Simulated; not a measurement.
Input:

Input:
```yaml
crystal:
  lattice:
    - [3.15584, 0.0, 0.0]
    - [0.0, 3.15584, 0.0]
    - [0.0, 0.0, 3.15584]
  atoms:
    - { symbol: Mo, position: [0.0, 0.0, 0.0] }
    - { symbol: W, position: [0.5, 0.5, 0.5] }
kpoints:
  mp_grid: { grid: [10, 10, 10] }
hamiltonian:
  xc: r2scan
  pseudopotentials: { kind: paw }
scf:
  occupations: { method: gaussian, width: 0.1 }
relax:
  f_tol: 0.02
  max_steps: 150
  cell: {}
output: { eigenvalues: true }
```

Output (shortened):

```
Pseudopotential: Mo, paw, valence charge 14
Pseudopotential: W, paw, valence charge 14
Functional definition: r2SCAN
Crystal: 2 atoms, lattice volume = 31.430 Å³
Basis set: ecut = 500 eV, 799 PW (Γ), exchange–correlation on 96×96×96 points (64 copies of the dense FFT grid, shifted against one another)
Bands: 18, of which v1, the nominal top of the filled ones, is band 14 counted from 1 (13 counted from 0)
Symmetry: 48 space group operations
Space group: Pm-3m (ITA 221), of the structure as read, at distance tolerance 3.2e-5 Å
k-points: 56 of 1000
SCF iter   1: F=—  HF=-15364.899172 eV  |F-HF|=—  |Δ(HF+E_count)|=         —  Δρ=1.15e-2  dr2=5.98e-2  dr2_τ=7.92e-2  ethr=1.77e-3  ⟨swp⟩=5.1  Hψ=4596  notcnv=0
preconditioner: auto → none
SCF iter   2: F=—  HF=-15364.912385 eV  |F-HF|=—  |Δ(HF+E_count)|=   1.32e-2  Δρ=5.90e-3  dr2=1.52e-2  dr2_τ=5.84e-3  ethr=2.14e-4  ⟨swp⟩=1.5  Hψ=1534  notcnv=0
SCF iter   3: F=—  HF=-15364.911394 eV  |F-HF|=—  |Δ(HF+E_count)|=   9.91e-4  Δρ=3.06e-3  dr2=1.92e-3  dr2_τ=3.88e-4  ethr=5.44e-5  ⟨swp⟩=2.0  Hψ=1183  notcnv=0
SCF iter   4: F=—  HF=-15364.911569 eV  |F-HF|=—  |Δ(HF+E_count)|=   1.74e-4  Δρ=7.53e-4  dr2=7.56e-5  dr2_τ=1.15e-5  ethr=6.84e-6  ⟨swp⟩=2.5  Hψ=1441  notcnv=0
SCF iter   5: F=—  HF=-15364.911601 eV  |F-HF|=—  |Δ(HF+E_count)|=   3.20e-5  Δρ=1.36e-4  dr2=1.98e-6  dr2_τ=5.10e-7  ethr=2.70e-7  ⟨swp⟩=2.7  Hψ=1663  notcnv=0
SCF iter   6: F=—  HF=-15364.911603 eV  |F-HF|=—  |Δ(HF+E_count)|=   2.11e-6  Δρ=3.04e-5  dr2=3.46e-7  dr2_τ=2.32e-8  ethr=7.06e-9  ⟨swp⟩=2.8  Hψ=1791  notcnv=0
SCF iter   7: F=-15364.911603 eV  HF=-15364.911603 eV  |F-HF|=4.98e-10  |Δ(HF+E_count)|=   2.47e-8  Δρ=2.09e-6  dr2=3.39e-10  dr2_τ=2.01e-10  ethr=3.57e-10  ⟨swp⟩=4.8  Hψ=3482  notcnv=0
SCF 1 converged in 7 iterations: F = -15364.911603 eV  dr2 = 3.39e-10
relax step   1: F+E_penalty+E_count = -15364.91160267 eV  Δ(F+E_penalty+E_count) = +0.000e0 eV  max|allowed force component| = 0.0 eV/Å  Δτ_max = 0.0000 Å  P = +1.140 GPa  Ω = 31.430 Å³  (7 SCF iters, dr2 threshold 1.00e-7 eV, accepted)
Crystal: 2 atoms, lattice volume = 31.861 Å³
iter 1 solved again at ethr=5.27e-6 eV; its pass at ethr=3.10e-3 eV (dr2=1.47e-3 eV) is discarded
SCF iter   1: F=—  HF=-15364.900664 eV  |F-HF|=—  |Δ(HF+E_count)|=         —  Δρ=1.48e-3  dr2=1.36e-3  dr2_τ=7.17e-3  ethr=5.27e-6  ⟨swp⟩=2.0  Hψ=5583  notcnv=0
preconditioner: auto → none
SCF iter   2: F=—  HF=-15364.910299 eV  |F-HF|=—  |Δ(HF+E_count)|=   9.64e-3  Δρ=4.18e-3  dr2=1.13e-2  dr2_τ=1.08e-3  ethr=4.87e-6  ⟨swp⟩=2.0  Hψ=1744  notcnv=0  recentre
SCF iter   3: F=—  HF=-15364.908933 eV  |F-HF|=—  |Δ(HF+E_count)|=   1.37e-3  Δρ=4.89e-4  dr2=2.47e-5  dr2_τ=8.06e-6  ethr=4.87e-6  ⟨swp⟩=2.0  Hψ=1348  notcnv=0
SCF iter   4: F=—  HF=-15364.908966 eV  |F-HF|=—  |Δ(HF+E_count)|=   3.34e-5  Δρ=1.76e-4  dr2=3.22e-6  dr2_τ=1.37e-6  ethr=8.82e-8  ⟨swp⟩=2.0  Hψ=1467  notcnv=0
SCF iter   5: F=—  HF=-15364.908972 eV  |F-HF|=—  |Δ(HF+E_count)|=   5.92e-6  Δρ=6.24e-5  dr2=5.81e-7  dr2_τ=2.17e-7  ethr=1.15e-8  ⟨swp⟩=2.0  Hψ=1669  notcnv=0
SCF iter   6: F=-15364.908972 eV  HF=-15364.908972 eV  |F-HF|=3.14e-8  |Δ(HF+E_count)|=   1.62e-7  Δρ=2.35e-5  dr2=1.33e-7  dr2_τ=1.52e-8  ethr=7.14e-10  ⟨swp⟩=5.5  Hψ=4449  notcnv=0
SCF 2 converged in 6 iterations: F = -15364.908972 eV  dr2 = 1.33e-7
relax step   2: F+E_penalty+E_count = -15364.90897205 eV  Δ(F+E_penalty+E_count) = +2.631e-3 eV  max|allowed force component| = 0.0 eV/Å  Δτ_max = 0.0000 Å  P = -2.886 GPa  Ω = 31.861 Å³  energy of the carried Pulay correction = -2.184e-4 eV  (6 SCF iters, …
Crystal: 2 atoms, lattice volume = 31.551 Å³
iter 1 solved again at ethr=2.71e-6 eV; its pass at ethr=3.10e-3 eV (dr2=7.58e-4 eV) is discarded
SCF iter   1: F=—  HF=-15364.907875 eV  |F-HF|=—  |Δ(HF+E_count)|=         —  Δρ=1.06e-3  dr2=6.96e-4  dr2_τ=3.65e-3  ethr=2.71e-6  ⟨swp⟩=2.0  Hψ=5591  notcnv=0
preconditioner: auto → none
SCF iter   2: F=—  HF=-15364.912625 eV  |F-HF|=—  |Δ(HF+E_count)|=   4.75e-3  Δρ=2.96e-3  dr2=5.62e-3  dr2_τ=5.41e-4  ethr=2.49e-6  ⟨swp⟩=2.0  Hψ=1743  notcnv=0  recentre
SCF iter   3: F=—  HF=-15364.911941 eV  |F-HF|=—  |Δ(HF+E_count)|=   6.84e-4  Δρ=3.36e-4  dr2=1.14e-5  dr2_τ=3.75e-6  ethr=2.49e-6  ⟨swp⟩=2.0  Hψ=1347  notcnv=0
SCF iter   4: F=—  HF=-15364.911961 eV  |F-HF|=—  |Δ(HF+E_count)|=   1.96e-5  Δρ=1.11e-4  dr2=1.54e-6  dr2_τ=6.48e-7  ethr=4.06e-8  ⟨swp⟩=2.0  Hψ=1492  notcnv=0
SCF iter   5: F=—  HF=-15364.911963 eV  |F-HF|=—  |Δ(HF+E_count)|=   2.59e-6  Δρ=5.59e-5  dr2=3.61e-7  dr2_τ=1.29e-7  ethr=5.51e-9  ⟨swp⟩=2.7  Hψ=1776  notcnv=0
SCF iter   6: F=—  HF=-15364.911964 eV  |F-HF|=—  |Δ(HF+E_count)|=   3.37e-7  Δρ=1.86e-5  dr2=4.77e-8  dr2_τ=9.29e-9  ethr=1.29e-9  ⟨swp⟩=2.3  Hψ=1537  notcnv=0
SCF iter   7: F=—  HF=-15364.911964 eV  |F-HF|=—  |Δ(HF+E_count)|=   4.15e-8  Δρ=8.46e-6  dr2=1.83e-8  dr2_τ=1.55e-9  ethr=1.70e-10  ⟨swp⟩=2.6  Hψ=1633  notcnv=0
SCF iter   8: F=—  HF=-15364.911964 eV  |F-HF|=—  |Δ(HF+E_count)|=   5.18e-9  Δρ=4.55e-6  dr2=6.08e-9  dr2_τ=5.76e-10  ethr=6.53e-11  ⟨swp⟩=1.0  Hψ=1008  notcnv=0
SCF iter  10: F=-15364.911964 eV  HF=-15364.911964 eV  |F-HF|=1.82e-12  |Δ(HF+E_count)|=  9.09e-12  Δρ=5.84e-8  dr2=8.63e-13  dr2_τ=3.15e-13  ethr=1.00e-12  ⟨swp⟩=5.9  Hψ=4201  notcnv=0
SCF 3 converged in 10 iterations: F = -15364.911964 eV  dr2 = 8.63e-13
relax step   3: F+E_penalty+E_count = -15364.91196371 eV  Δ(F+E_penalty+E_count) = -3.610e-4 eV  max|allowed force component| = 0.0 eV/Å  Δτ_max = 0.0000 Å  P = -0.017 GPa  Ω = 31.551 Å³  energy of the carried Pulay correction = -6.153e-5 eV  (10 SCF iters, accepted)
Crystal: 2 atoms, lattice volume = 31.551 Å³
iter 1 solved again at ethr=2.13e-8 eV; its pass at ethr=3.10e-3 eV (dr2=5.95e-6 eV) is discarded
SCF iter   1: F=—  HF=-15364.912022 eV  |F-HF|=—  |Δ(HF+E_count)|=         —  Δρ=1.12e-5  dr2=4.34e-9  dr2_τ=5.09e-8  ethr=2.13e-8  ⟨swp⟩=3.7  Hψ=7561  notcnv=0
preconditioner: auto → none
SCF iter   2: F=—  HF=-15364.912021 eV  |F-HF|=—  |Δ(HF+E_count)|=   7.99e-7  Δρ=5.53e-6  dr2=1.15e-9  dr2_τ=1.60e-9  ethr=1.55e-11  ⟨swp⟩=2.9  Hψ=1967  notcnv=0
SCF iter   3: F=—  HF=-15364.912021 eV  |F-HF|=—  |Δ(HF+E_count)|=   1.86e-9  Δρ=3.05e-6  dr2=6.03e-9  dr2_τ=4.55e-10  ethr=4.09e-12  ⟨swp⟩=2.6  Hψ=1717  notcnv=0  recentre
SCF iter   4: F=—  HF=-15364.912021 eV  |F-HF|=—  |Δ(HF+E_count)|=  7.33e-10  Δρ=6.37e-7  dr2=1.62e-10  dr2_τ=3.46e-11  ethr=4.09e-12  ⟨swp⟩=2.0  Hψ=1345  notcnv=0
SCF iter   5: F=-15364.912021 eV  HF=-15364.912021 eV  |F-HF|=7.28e-12  |Δ(HF+E_count)|=  1.82e-12  Δρ=1.72e-7  dr2=2.90e-12  dr2_τ=1.01e-12  ethr=1.00e-12  ⟨swp⟩=4.5  Hψ=4336  notcnv=0
SCF 4 converged in 5 iterations: F = -15364.912021 eV  dr2 = 2.90e-12
relax step   4: F+E_penalty+E_count = -15364.91202086 eV  Δ(F+E_penalty+E_count) = -5.714e-5 eV  max|allowed force component| = 0.0 eV/Å  Δτ_max = 0.0000 Å  P = -0.016 GPa  Ω = 31.551 Å³  stress off target by 1.58e-2 GPa  SCF on the basis re-selected at this …
basis re-selected at this cell: Δ(F+E_penalty+E_count) = -5.714e-5 eV, ΔP = +0.001 GPa vs the last step
the relaxation is at rest under the 48 symmetry operations that the run kept from its start: a minimum is not shown …
SCF converged after 5 iterations
Stability not checked: this state was not tested for a lower state beside it, because too few of the mixer's solves of this state at the end of the SCF gave a …
Free energy (F): -15364.912021 eV
Harris-Foulkes:  -15364.912021 eV  (|F-HF|=7.28e-12)
Internal energy: -15364.907851 eV  (E = F + TS)
E sigma→0 (E₀):  -15364.909936 eV
Entropy (-TS):   -0.004170 eV (-2.085 meV/atom)
Fermi energy:    21.710663 eV
--- Per-component energies (eV) ---
  E_band       = -165.143872
  E_kinetic    = 890.219137
  E_local      = -1383.045704  (includes V_loc(G=0)·N_el)
  E_nonlocal   = 143.047099
  E_hartree    = 473.948871
  E_xc         = -427.631903
  E_vxc        = -516.275888  (∫ρ·V_xc dr)
  E_paw        = -11810.161560  (= ΣΔE_a)
  E_vpaw       = -277.367416  (= ΣTr[D̂ρ^β])
  E_aug_tail   = -0.000038  (compensation charges beyond the density's cutoff)
  E_vtau       = 30.381146  (kinetic-family band-sum trace: ∫τ·v_τ [+ j·A + Jᵃ·Aᵃ] dr)
  E_ewald      = -3250.474600
  E_core_change = -0.809152  (= ΣΔE_core)
  E_smearing   = -0.004170  (= −TS)
  E_closure    =  0.000000  (closes the sum)
  Σ components = -15364.912021   (vs F -15364.912021, Δ=0.00e0)
  [band-id]    e_kinetic+e_local+e_nonlocal+2·e_hartree+e_vxc+e_vpaw+e_augmentation_tail+e_vtau = -165.143921   (vs E_band -165.143872, Δ=-4.91e-5)
--- Forces (eV/Å), atoms counted from 1 ---
  atom   1  Mo     0.00000000     0.00000000     0.00000000
  atom   2  W      0.00000000     0.00000000     0.00000000
  max |Σ_I F_I| component: 0.0 eV/Å
--- Stress (GPa, compression-positive) ---
       -0.015818       0.000000       0.000000
        0.000000      -0.015818       0.000000
        0.000000       0.000000      -0.015818
  P = ⅓ Tr σ = -0.0158 GPa (-0.158 kbar)
--- Band table (eV; the first three rows and the last of 56) ---
  k-point 0: bands = ["-54.3113", "-41.2211", "-17.8699", "-17.8699", "-17.8699", "-14.3847", "-14.3847", "-14.3847", "12.7774", "15.9020", "15.9020", "20.3482", "20.3482", "20.3482", "23.9126", "23.9126", "26.4218", "26.4218"]
  k-point 1: bands = ["-54.3102", "-41.2194", "-17.8873", "-17.8624", "-17.8624", "-14.4208", "-14.3905", "-14.3905", "13.0196", "16.0308", "16.1003", "20.3267", "20.3267", "20.4560", "23.5628", "24.0311", "25.6289", "25.6289"]
  k-point 2: bands = ["-54.3073", "-41.2151", "-17.9327", "-17.8428", "-17.8428", "-14.5146", "-14.4059", "-14.4059", "13.7092", "16.4144", "16.6249", "20.3003", "20.3003", "20.7752", "22.6508", "24.2327", "24.2327", "24.3572"]
  k-point 55: bands = ["-54.2791", "-41.1569", "-18.0118", "-18.0118", "-18.0118", "-14.6980", "-14.6980", "-14.6980", "18.6390", "18.6390", "18.6390", "18.8273", "18.8273", "18.8273", "24.4347", "24.4347", "25.3029", "25.3029"]
--- Relaxed structure (3 steps of the walk, 2 accepted, 1 SCFs on fresh bases) ---
  F+E_penalty+E_count = -15364.91202086 eV   max|allowed force component| = 0.0 eV/Å   (the final SCF, on the basis selected at the relaxed cell)
  cell:  # Å, volume = 31.5510 Å³
    - [3.1598830555071626, 0.0, 0.0]
    - [0.0, 3.1598830555071626, 0.0]
    - [0.0, 0.0, 3.1598830555071626]
  atoms:
    - { symbol: Mo, position: [-2.52948732111747e-49, -7.2271066317642e-49, -1.4454213263528399e-49] }
    - { symbol: W, position: [0.49999999999999994, 0.49999999999999994, 0.49999999999999994] }
```

Cost: about 14 core-seconds (a rough figure) on shared cores.

The start of the workflow was typed in or built on a structure type; neither database checked (COD, Materials Project) lists it. Whether it is the stable phase at ambient conditions was not checked. The cell was relaxed with r²SCAN under the symmetry of its start; whether a distortion lowers the energy is not shown. The run is not spin-polarised. Spin–orbit coupling is left out wherever it is not named.

Potentials: the later of the program's two PAW sets.

The program is a plane-wave DFT code.
